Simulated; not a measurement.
SiSe2:
```xyz
6
Lattice="-2.9937 4.8729 2.9239 2.9937 -4.8729 2.9239 2.9937 4.8729 -2.9239" Properties=species:S:1:pos:R:3 pbc="T T T"
Se     1.7161     3.6750     2.9239
Se     1.2775    -1.1979     2.9239
Se     1.7161     6.0708     0.0000
Se     1.2775     1.1979     0.0000
Si     0.0000     0.0000     4.3858
Si     0.0000     0.0000     1.4619
```

Relaxed with r²SCAN+D4. Special points in fractions of this cell's reciprocal vectors: Γ (0.000, 0.000, 0.000); X (0.500, -0.500, 0.500); F0 (0.344, -0.344, 0.656); Σ0 (-0.344, 0.344, 0.344); Λ0 (0.340, 0.340, -0.340); G0 (0.660, -0.340, 0.340); R (0.000, 0.500, 0.000); W (0.250, 0.250, 0.250); S (0.500, 0.000, 0.000); T (0.000, 0.000, 0.500).

**Question.** List the band energies nearest the valence-band maximum at these points for DFT-r²SCAN+D4 with PAW potentials.

**Answer.** In eV from the valence-band maximum; about four levels below and three above (degenerate sets whole), none deeper than 8.9 eV; points with the same levels are listed once.

```csv
k,below,above
Γ,-1.47 -0.68 -0.67 -0.51,3.22 3.44 3.50
X,-2.13 -1.96 -1.40 -0.22,2.10 3.68 4.08
F0,-1.89 -1.85 -0.91 -0.04,2.69 3.72 4.70
Λ0,-1.61 -0.96 -0.95 -0.73,2.42 3.07 4.10
R,-0.95 -0.95 -0.62 -0.62,2.81 2.81 4.35 4.35
W,-0.84 -0.84 -0.82 -0.82,2.95 2.95 4.16 4.16
S,-1.29 -1.29 -0.65 -0.65,2.98 2.98 4.72 4.72
T,-1.85 -1.31 -0.94 -0.07,3.37 4.48 4.64
```

Space group Ibam. Symmetry was held in the r²SCAN+D4 relaxation; of distortions, only those at the zone centre were tested. Spin–orbit coupling is left out wherever it is not named.

Potentials: the later of the program's two PAW sets.
